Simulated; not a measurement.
Ti (P6/mmm) was relaxed and computed twice (plane waves, PAW), once with LDA and once with PBEsol.

|  | run 1 | run 2 |
|---|---|---|
| cell | a = 4.4510 Å, b = 4.4510 Å, c = 2.7704 Å, α = 90.00°, β = 90.00°, γ = 120.00° | a = b = 4.514 Å, c = 2.799 Å, α = β = 90.00°, γ = 120.00° |
| B₀ by P(V) fit (GPa) | 128 | 120 |
| K_Hill (GPa) | 128 | 120 |
| G_Hill (GPa) | 59.6 | 62.1 |
| highest Γ mode, no LO–TO term (cm⁻¹) | 223 | 222 |
| Θ_D (K) | 456 | 467 |

Which run used which functional?

Run 1 is LDA, run 2 is PBEsol.

Not the usual ambient phase: Ti, P6/mmm (Ti on 1a, Ti on 2d). All cells were relaxed under the symmetry of their starts (and spin orders); stability against distortions was not tested throughout. Named crystals with no word on spin ran without spin polarisation.

Potentials: the earlier of the program's two PAW sets. The files were generated under PBE; for other functionals the program regenerates the frozen cores, and for LDA and PBEsol the local potential too.

The program is a plane-wave DFT code.
